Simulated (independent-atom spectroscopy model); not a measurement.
## Microprobe k-ratios of La₂B₆Rh₉

Material: La₂B₆Rh₉, density 8.926 g/cm³ (from a DFT-relaxed cell). Simulated microprobe data: single-scattering Monte Carlo (8000 tracks, Dirac elastic cross sections, Joy-Luo stopping), k-ratios against notional pure-element standards, absorption on the way out, no fluorescence or Coster-Kronig feeding. H to Be give no line. Absorption of lines under 1 keV comes from tables that are poor there, so their k-ratios are uncertain by tens of per cent; lines near an edge of the matrix are ill-defined too.

Beam 15 keV at normal incidence, take-off angle 40°.

| line | mass share (%) | k-ratio | k / mass fraction | escaping fraction | mean depth (nm) |
| --- | --- | --- | --- | --- | --- |
| La Lα | 21.9 | 0.186 | 0.85 | 0.87 | 160 |
| B Kα | 5.1 | 0.0832 | 1.63 | 0.34 | 220 |
| Rh Lα | 73.0 | 0.704 | 0.96 | 0.85 | 180 |

Run: 0.82 s of CPU time on 1 thread of Intel(R) Xeon(R) Processor @ 2.60GHz (shared host), peak memory 0.87 GiB. The time includes the standards where they had not yet been cached.
